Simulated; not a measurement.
**Fields on a plane of B2O3 (space group P3_121)**

```xyz
15
Lattice="4.3491 0.0000 0.0000 -2.1745 3.7664 0.0000 0.0000 0.0000 8.3716" Properties=species:S:1:pos:R:3 pbc="T T T"
B      2.0308     2.2656     6.4862
B      1.3716     0.6259     0.9052
B      3.1212     0.8749     3.6957
B      0.9467     2.8915     1.8853
B     -0.1438     1.5008     7.4664
B     -0.8029     3.1405     4.6758
O     -0.5552     2.0682     3.8531
O      0.6610     2.2515     6.6436
O     -0.1059     3.2131     1.0626
O      2.0687     0.5533     4.5184
O      1.6194     1.6982     1.7279
O      2.8356     1.5149     7.3090
O     -1.8283     3.1667     5.5810
O      0.3463     0.5997     0.0000
O      3.6566     0.0000     2.7905
```

The slice is a (-1 1 0 2) plane (indices of the conventional cell) through the point (0.399, 0.166, 0.108) (fractional), spanned by u = [110] and v = [1 -1 1] in vectors of this cell: u (4.35 Å) and v (11.26 Å, at 90° to u). It covers one period; positions are fractions (u, v).

Atoms on it: B at (0.00, 0.00); B at (0.00, 0.78), 0.1 Å off the plane; O at (0.88, 0.89). Other atoms lie within 1 Å of the plane.

Calculation: PBEsol (plane waves to 420 eV, PAW, scalar-relativistic). k mesh 7×7×4. These are valence fields of a PAW run, semicore shells included where kept as valence: close to a nucleus they are smooth pseudo fields. B2O3 was relaxed with its symmetry unable to fall.

```
|x -#%%#. |
| .*#%@#xx|
|x-*#%@#xx|
|  =#%%#  |
|xx *%%# x|
|xx =%@#.x|
|  .#@@%= |
|=*#@@@%*=|
|+*#%@@%*+|
|--:+#%%+-|
|:   +*#*=|
|:x  -*#%#|
|*: .*#@@%|
|%#+*%@@@@|
|%#*#%@@@@|
|#+-=#@@@%|
|-x  +#%%#|
| xx +##*=|
|.  =#%#=:|
|=*##%@%+-|
|+*%@@@%+-|
| :+%@@%= |
|x  *@@%: |
|xx *%@# x|
```
Scale: ten equal steps from 1.00 (start of ' ') to 9.22 (end of '@'), in the order ' .:-=+*#%@'. Values: electrostatic potential energy of an electron, from the cell's mean, in eV. The map has 9 points along u (one character each, u = 0 at the left) and 24 along v (v = 0 in the bottom row). Points within 0.6 Å of a nucleus are blanked (x), as the pseudised field means little there. Values under 1 eV are set to 1. The zero, the cell's mean, hangs on the PAW cores.

```
|665544221100225577|
|774422110011448899|
|884422000011558899|
|775533221111336688|
|556655442200224466|
|556677553311224455|
|555566553311335566|
|443333331100224455|
|332222110000113333|
|445555332222222233|
|557777554444442233|
|668877554455443333|
|446655443344332222|
|113333222222110000|
|112222111111110000|
|335544332233221111|
|558877554444442233|
|668888554444442244|
|556666442222222233|
|333333220011223333|
|332222220000224455|
|554444442211335566|
|666666553311335566|
|446666442200224455|
```
Scale: ten equal steps from -1.73 (start of '0') to 0.85 (end of '9'), in the order '0123456789'. Values: log₁₀ of the valence density in e/Å³. The map has 9 points along u (two characters each, u = 0 at the left) and 24 along v (v = 0 in the bottom row). The scale is logarithmic, as a density can span decades between atoms and voids.

| Property | Value |
|---|---|
| Element round which the density of the highest valence band (whole band, smooth part) is largest on this plane | O |
